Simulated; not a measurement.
# Th₃Pa

Level of theory: DFT, LDA, scalar-relativistic, collinear spin; plane waves to 420 eV with PAW datasets, Γ-centred 6×6×6 mesh, 0.05 eV Gaussian smearing. The datasets are the program's generated set soft_2.

```
CELL_PARAMETERS angstrom
4.83990 0.00000 0.00000
0.00000 4.83990 0.00000
0.00000 0.00000 4.83990
ATOMIC_POSITIONS crystal
Pa 0.00000 0.00000 0.00000
Th 0.00000 0.50000 0.50000
Th 0.50000 0.00000 0.50000
Th 0.50000 0.50000 0.00000
```

The chain of runs began from a structure of the Materials Project database, expanded in volume; all values here are this work's own. Such entries can be computed or ordered models and not known phases.

Magnetic state: non-magnetic, site spin moments none.

At this volume the pressure is -1.5 GPa; it isn't quite the equilibrium of this level of theory.

The cell has space group Pm-3m (read at 0.01 Å). In it the stress is -1.47, -1.47, -1.47, 0.00, 0.00, 0.00 GPa and the largest force component 0.000 eV/Å. Each change below starts from this cell, without further relaxation. Stress is in GPa, positive in compression, in the order xx, yy, zz, yz, xz, xy; energies are counted from the cell above and are free energies with the smearing's entropy, which match forces and stress in a metal.

What happens when atom 3 (Th) is moved by 0.08 Å along x?

The energy changes by 16.4 meV per cell, and the force on it along the shift is -0.412 eV/Å (−F/u = 5.15 eV/Å²). Stress: -1.40, -1.41, -1.46, 0.00, 0.00, 0.00.
```tsv
atom	Fx (eV/Å)	Fy	Fz
Pa1	0.192	0.000	0.000
Th2	0.263	0.000	0.000
Th3	-0.412	0.000	0.000
Th4	-0.044	0.000	0.000
```
In a harmonic crystal the energy would rise by −½F·u = ½ × 5.15 × 0.08² eV = 16.5 meV, which matches.

What stress follows from an engineering strain of 3 % in yy, atoms carried along?

-2.92, -4.77, -2.92, 0.00, 0.00, 0.00 GPa; the energy changes by 66.3 meV per cell.
The change of the stress over the strain gives a clamped-atom stiffness of about 110 GPa for this component, a secant value that lies under the elastic constant in tension and over it in compression, by several per cent for each per cent of strain.
In a harmonic crystal the energy would rise by V(½Cε² − σ₀ε), with σ₀ the stress of the unstrained cell, = 66.2 meV, which matches.

Scalar-relativistic only: spin–orbit splittings of the heavy atoms' levels are missing. The starting moments died out; a magnetic state reached from other starts isn't excluded.

Time and hardware: 3 timed runs behind this (inputs of 4 atoms) took 19 to 28 s of wall time each, on 4 threads (processor not recorded). Launch command: `dft run input.yaml --threads 4 --pin off --max-ram 4096MiB --backend cpu --events-out ev --progress --plain --runs-dir out`. The program was a development build.
